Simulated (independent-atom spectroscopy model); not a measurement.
**X-ray reflectivity of La / GaP / InSb / GaN**

Calculated: specular X-ray reflectivity by Parratt recursion with Névot-Croce roughness and Henke factors; no beam divergence or background; θ is the grazing angle of incidence, not 2θ. Photon energy 10000 eV; layers from the top.

```
layer  density (g/cm³)  thickness (nm)  roughness of its top (nm)
   La             5.58            33.7                       0.37
  GaP              4.1            14.4                       0.21
 InSb             5.36            30.5                       0.15
  GaN             6.15       substrate                       0.31
```

(θ (°), log₁₀ R): (0.060, -0.03), (0.070, -0.03), (0.080, -0.04), (0.090, -0.04), (0.100, -0.05), (0.110, -0.05), (0.120, -0.06), (0.130, -0.06), (0.140, -0.07), (0.150, -0.08), (0.160, -0.09), (0.170, -0.10), (0.180, -0.11), (0.190, -0.12), (0.200, -0.14), (0.210, -0.16), (0.220, -0.19), (0.230, -0.23), (0.240, -0.29), (0.250, -0.39), (0.260, -0.58), (0.270, -0.81), (0.280, -0.83), (0.290, -0.94), (0.300, -1.04), (0.310, -1.24), (0.320, -1.32), (0.330, -1.34), (0.340, -1.52), (0.350, -1.61), (0.360, -1.52), (0.370, -1.53), (0.380, -1.61), (0.390, -1.71), (0.400, -1.92), (0.410, -2.24), (0.420, -2.10), (0.430, -1.86), (0.440, -1.83), (0.450, -1.94), (0.460, -2.07), (0.470, -2.22), (0.480, -2.42), (0.490, -2.50), (0.500, -2.33), (0.510, -2.25), (0.520, -2.35), (0.530, -2.49), (0.540, -2.46), (0.550, -2.40), (0.560, -2.45), (0.570, -2.58), (0.580, -2.67), (0.590, -2.77), (0.600, -2.96), (0.610, -2.95), (0.620, -2.68), (0.630, -2.51), (0.640, -2.54), (0.650, -2.71)

The reflectivity stays below one half from 0.25° on. Away from its ends the grid shows 5 minima deeper than 0.02 in log₁₀ R, and log₁₀ R is -2.7 at 0.65°.
